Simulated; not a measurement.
# Relaxation: BePd₃

The input file (plane waves):

```yaml
crystal:
  lattice:
    - [3.688096, 0.0, 0.0]
    - [0.0, 3.688096, 0.0]
    - [0.0, 0.0, 3.688096]
  atoms:
    - { symbol: Pd, position: [0.0, 0.5, 0.5] }
    - { symbol: Pd, position: [0.5, 0.0, 0.5] }
    - { symbol: Pd, position: [0.5, 0.5, 0.0] }
    - { symbol: Be, position: [0.0, 0.0, 0.0] }
  symmetry: { tolerance: 0.0003 }
kpoints:
  mp_grid: { grid: [9, 9, 9], shift: [0, 0, 0] }
magnetization:
  spin_polarized: false
scf:
  occupations: { method: fermi_dirac, width: 0.0489 }
  lower_state_search: "off"
hamiltonian:
  pseudopotentials: { kind: paw }
  xc: pbe
basis:
  ecutwfc: 420
  fft_grid_basis: typed
relax:
  max_steps: 40
  cell: { p_target: 0.0 }
  f_tol: 0.03
output:
  forces: true
  stress: true
  eigenvalues: true
  bader: true
  populations: true
  elf: true
  write_potential: true
  volumetric_format: npy
  dos:
    e_range: [-12, 8]
    de: 0.05
    projected: { site_lists: { Be: [Be], Pd: [Pd] } }
checkpoint:
  read: saved_state
```

Run with:

```bash
dft run input.yaml --threads 2 --pin off --max-ram 2560MiB --backend cpu --events-out ev --progress --plain --runs-dir out
```

Origin of the cell: a known structure type with other elements, at an estimated volume, so it need not be a known compound.

The saved state is a converged single point of the same cell.

Steps («new basis» is an SCF on plane waves selected anew at the same cell):

| step | ΔF (meV/atom) | max force component (eV/Å) | P (GPa) | volume (Å³) | SCF iterations | step was |
| --- | --- | --- | --- | --- | --- | --- |
| 1 | 0.0 | 0.000 | 21.65 | 50.17 | 6 | accepted |
| 2 | -70.6 | 0.000 | -5.79 | 57.65 | 7 | accepted |
| 3 | -80.5 | 0.000 | -1.14 | 55.89 | 6 | accepted |
| 4 | -80.9 | 0.000 | 0.09 | 55.48 | 6 | accepted |
| 5 | -80.9 | 0.000 | 0.00 | 55.50 | 6 | accepted |
| 6 | -81.4 | 0.000 | -0.01 | 55.50 | 6 | new basis |

Step 1, with forces in eV/Å:

```xyz
4
Lattice="3.688 0.000 0.000 0.000 3.688 0.000 0.000 0.000 3.688" Properties=species:S:1:pos:R:3:forces:R:3 pbc="T T T" step=1
Pd    0.000    1.844    1.844    0.000    0.000    0.000
Pd    1.844    0.000    1.844    0.000    0.000    0.000
Pd    1.844    1.844    0.000    0.000    0.000    0.000
Be    0.000    0.000    0.000    0.000    0.000    0.000
```

Step 2, with forces in eV/Å:

```xyz
4
Lattice="3.863 0.000 0.000 0.000 3.863 0.000 0.000 0.000 3.863" Properties=species:S:1:pos:R:3:forces:R:3 pbc="T T T" step=2
Pd    0.000    1.932    1.932    0.000    0.000    0.000
Pd    1.932    0.000    1.932    0.000    0.000    0.000
Pd    1.932    1.932    0.000    0.000    0.000    0.000
Be    0.000    0.000    0.000    0.000    0.000    0.000
```

Step 3, with forces in eV/Å:

```xyz
4
Lattice="3.823 0.000 0.000 0.000 3.823 0.000 0.000 0.000 3.823" Properties=species:S:1:pos:R:3:forces:R:3 pbc="T T T" step=3
Pd    0.000    1.912    1.912    0.000    0.000    0.000
Pd    1.912    0.000    1.912    0.000    0.000    0.000
Pd    1.912    1.912    0.000    0.000    0.000    0.000
Be    0.000    0.000    0.000    0.000    0.000    0.000
```

Step 6, with forces in eV/Å:

```xyz
4
Lattice="3.815 0.000 0.000 0.000 3.815 0.000 0.000 0.000 3.815" Properties=species:S:1:pos:R:3:forces:R:3 pbc="T T T" step=6
Pd    0.000    1.907    1.907    0.000    0.000    0.000
Pd    1.907    0.000    1.907    0.000    0.000    0.000
Pd    1.907    1.907    0.000    0.000    0.000    0.000
Be    0.000    0.000    0.000    0.000    0.000    0.000
```

```
Free energy lowered by                                                                 : 81.4 meV/atom
Volume change                                                                          : 10.64 %
Final pressure                                                                         : -0.01 GPa
Relaxation steps listed                                                                : 6
Formation energy (elements under the same functional, gases as molecules, uncorrected) : -0.157 eV/atom
Gap on the mesh                                                                        : none (metal)
```

Caveats: the relaxation held the start's symmetry, so the end may be a saddle point.

The run took 31 s on 2 threads of Arm Neoverse N1, with other jobs on the host, peak memory 0.37 GiB, from a saved density.
